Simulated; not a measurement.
Method: DFT PBE, scalar-relativistic, plane waves, PAW, and for the lanthanide a 4f-in-core norm-conserving potential. All cells share a 660 eV cutoff and Γ-centred k meshes spaced about 0.3 Å⁻¹ or finer (0.25 for metals, 2π included). No spin polarisation in the final relaxations.

Temperature and zero-point effects are left out. All come from trial cells, and lower structures may exist.

Question: These unrelaxed guesses for PrS2 are each relaxed within their symmetry. Order them by the energy at which they end, lowest first.
A.

Space group Cmcm (No. 63). a = 4.276 Å, b = 16.080 Å, c = 4.231 Å, α = 90.00°, β = 90.00°, γ = 90.00°
| atom | site | symmetry | x | y | z |
| --- | --- | --- | --- | --- | --- |
| Pr | 4c | m2m | 0.0000 | 0.1000 | 0.2500 |
| S | 4c | m2m | 0.0000 | 0.4375 | 0.2500 |
| S | 4c | m2m | 0.5000 | 0.2485 | 0.2500 |

B.

Space group Amm2 (No. 38). a = 8.115 Å, b = 5.835 Å, c = 7.426 Å, α = 90.00°, β = 90.00°, γ = 90.00°
```
atom  site  symmetry       x       y       z
  Pr    2a       mm2  0.0000  0.5000  0.7677
  Pr    2b       mm2  0.5000  0.5000  0.8352
   S    8f         1  0.7683  0.3424  0.8363
```

C.

Space group P4/nmm:1 (No. 129). a = 4.890 Å, b = 4.890 Å, c = 7.915 Å, α = 90.00°, β = 90.00°, γ = 90.00°
```csv
atom,site,symmetry,x,y,z
Pr,2c,4mm,0.5000,0.0000,0.0813
S,2c,4mm,0.5000,0.0000,0.5577
S,2a,-4m2,0.0000,0.0000,0.0000
```

Answer: C (ends in P4/nmm, 0 meV/atom), A (ends in Cmcm, 117 meV/atom), B (ends in Cmmm, 197 meV/atom).

No dispersion correction is applied, so the spacing and binding between layers, chains or molecules are poorly described (Cmcm), and this can change margins and order among such cells. In Cmmm an odd number of valence electrons (the lanthanide is held trivalent, its 4f shell in the core) allows no gap without spin; another valence of the lanthanide, a larger cell or a magnetic state could open one. The P4/nmm cell has imaginary phonons, to 171i cm⁻¹, and moving its atoms led to a cell 76 meV/atom lower. Without a clear test, and held by symmetry: Cmcm and Cmmm. An entry of the Crystallography Open Database for this formula was relaxed too; it ended far above these cells or lost its structure, so it may not be the plain compound. Some candidate types were left out of the draw beforehand, so a known form may be missing.

The lanthanide is trivalent by construction, without f bands, f moments or other valences.

Run times: 6 of the runs behind this (PBE cell relaxation; inputs of 3 to 6 atoms) took 73 s to 2.3 min of wall time each (median 94 s), on one thread of Intel Xeon Platinum 8375C (Ice Lake). Launch command: `dft run input.yaml --threads 1 --pin off --max-ram 2816MiB --backend cpu --events-out ev --progress --plain --runs-dir out`. The hosts were shared with other jobs. The program was a development build.
